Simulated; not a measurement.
Level of theory: DFT PBE, scalar-relativistic, plane waves, PAW. Settings: cutoff 420 eV, Γ-centred meshes spaced at most about 0.3 Å⁻¹, and about 0.25 Å⁻¹ or finer for metals (2π included), Gaussian smearing. No spin polarisation in the final relaxations.

Energies over the elements count from the elements' standard structures at the same level, with no fitted energy shifts. The references include black phosphorus.

A relaxed structure of CuP has 14.23 Å³/atom, +0.19 eV/atom against the elements, no gap on its mesh:

Space group Fm-3m (No. 225). a = 4.846 Å, b = 4.846 Å, c = 4.846 Å, α = 90.00°, β = 90.00°, γ = 90.00°
```
atom  site  symmetry       x       y       z
  Cu    4b      m-3m  0.5000  0.0000  0.0000
   P    4a      m-3m  0.0000  0.0000  0.0000
```

Question: Predict cell, energy and gap of CoP with the same space group and Wyckoff sites.

Answer: CoP has a = 4.622 Å: 12.34 Å³/atom, −0.06 eV/atom against the elements, no gap on its mesh. The volume per atom changes by -13.3 % and the formation energy by -0.25 eV/atom (from unrounded values). Covalent radii: Cu 1.32 Å, Co 1.26 Å; electronegativities 1.90 and 1.88. The cell follows the size of the atom. Co has 6 P at 2.31 Å; around P lie 6 Co at 2.31 Å.

```
CELL_PARAMETERS angstrom
0.00000 2.31079 2.31079
2.31079 0.00000 2.31079
2.31079 2.31079 0.00000
ATOMIC_POSITIONS crystal
Co 0.50000 0.50000 0.50000
P 0.00000 0.00000 0.00000
```

The two cells were relaxed from separate starts that ended on the same group and sites; neither need be the stable form of its compound. The reference form of P is held partly by dispersion forces, which this level lacks. Trial moments died out on the coarse mesh in CoP Fm-3m; another magnetic start might hold. Cells relaxed within their symmetry can be saddle points.

Wall-clock times with 2 atoms in the input, where recorded: PBE single point, 5.1 s; PBE cell relaxation (2 runs), 24 to 98 s each. They ran on one thread of Arm Neoverse V2. Launch command: `dft run input.yaml --threads 1 --pin off --max-ram 2048MiB --backend cpu --events-out ev --progress --plain --runs-dir out`. The times give a sense of scale, and aren't a controlled comparison. The hosts were shared, and the program was a development build.
